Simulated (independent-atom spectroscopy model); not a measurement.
Calculated by the mixture rule from the Elam, Ravel and Sieber tables (narrow beam).

Problem. What fraction of a narrow beam of 59.54 keV photons passes 0.49 mm of ThTe₂O₆ (density 6.687 g/cm³)?

Solution. The formula mass is 583.2 g/mol (xraylib weights).

| element | atoms | mass fraction | μ/ρ (cm²/g) | product |
| --- | --- | --- | --- | --- |
| Th | 1 | 0.3978 | 6.722 | 2.674 |
| Te | 2 | 0.4376 | 7.187 | 3.145 |
| O | 6 | 0.1646 | 0.1915 | 0.03153 |

The sum is μ/ρ = 5.850 cm²/g, so μ = 39.12 cm⁻¹ and the transmission is exp(−μt) = 0.147.
